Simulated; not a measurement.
Question: Monolayer Ti2NS2 (M2XT2 MXene (fcc sites)-type, P-3m1 in the vacuum cell, 5 atoms) is relaxed with r²SCAN+D4 (plane waves, PAW). What in-plane lattice and thickness result?

Answer: a = 3.174 Å; 5.38 Å between the outermost nuclei.

Electronic character: metallic. Work function: 5.88 eV. Bader charges: S -0.88, Ti +1.80, N -1.82 e.

The layer was typed in or built on a layer type; whether it exists free-standing was not checked. The cell was relaxed with r²SCAN+D4 under the symmetry of its start; whether a distortion lowers the energy is not shown. The workflow began spin-polarised and lost its moments.

Potentials: the later of the program's two PAW sets.
